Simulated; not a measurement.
Data:

GaNi3N:
```
CELL_PARAMETERS angstrom
      3.73031     0.00000     0.00000
      0.00000     3.73031     0.00000
      0.00000     0.00000     3.73031
ATOMIC_POSITIONS crystal
  Ga 0.00000 0.00000 0.00000
  N  0.50000 0.50000 0.50000
  Ni 0.00000 0.50000 0.50000
  Ni 0.50000 0.50000 0.00000
  Ni 0.50000 0.00000 0.50000
```

This is the PBEsol-relaxed structure.

Problem. All from PBEsol in a plane-wave PAW code, unless another level is named. Estimate the electronic character.

Solution. metallic (no gap).

Problem. Give the density of states at the Fermi level.

Solution. 0.34 states/eV per atom (mean over ±0.08 eV).

Problem. Next, the formation energy from the elements (no fitted shifts)?

Solution. -0.21 eV/atom.

Problem. Give the gap with spin–orbit coupling.

Solution. none (metallic).

Space group Pm-3m (anti-perovskite). The cell is a constructed one: a structure type filled with these elements; neither database checked (COD, Materials Project) lists it. Whether it is the stable phase at ambient conditions was not checked. The cell was relaxed with PBEsol under the symmetry of its start; phonons show weakly imaginary modes. The workflow began spin-polarised and lost its moments. The references are the lowest solids computed at this level, not always the standard phases (solids in place of the gases). Spin–orbit coupling is left out wherever it is not named.

Potentials: the earlier of the program's two PAW sets. The files were generated under PBE; for other functionals the program regenerates the frozen cores, and for LDA and PBEsol the local potential too.
